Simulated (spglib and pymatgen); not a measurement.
```cif
data_I4Pb2
_chemical_formula_sum 'Pb2 I4'
_space_group_name_H-M_alt 'P63mc'
_space_group_IT_number 186
_space_group_name_Hall 'P 6c -2c'
_cell_length_a 4.61784
_cell_length_b 4.61784
_cell_length_c 14.55123
_cell_angle_alpha 90.000
_cell_angle_beta 90.000
_cell_angle_gamma 120.000
loop_
_atom_site_label
_atom_site_type_symbol
_atom_site_symmetry_multiplicity
_atom_site_Wyckoff_symbol
_atom_site_fract_x
_atom_site_fract_y
_atom_site_fract_z
_atom_site_occupancy
Pb1 Pb 2 b 0.33333 0.66667 0.00010 1
I1 I 2 b 0.33333 0.66667 0.37135 1
I2 I 2 a 0.00000 0.00000 0.12855 1
```

**Question.** How many optical modes are there at Γ, of which symmetry, and which show in IR and Raman spectra?

**Answer.** Point group 6mm, 6 atoms in the primitive cell, 18 modes. Γ = 3A1 + 3B1 + 3E1 + 3E2. Acoustic: A1 + E1. IR active: 2A1 + 2E1. Raman active: 2A1 + 2E1 + 3E2. Silent: 3B1. (Labels as in phonopy's character tables, standard setting.)

Coordinates from mp-567503 of the Materials Project (computed, not measured). Worked out with spglib and pymatgen to 0.01 Å.
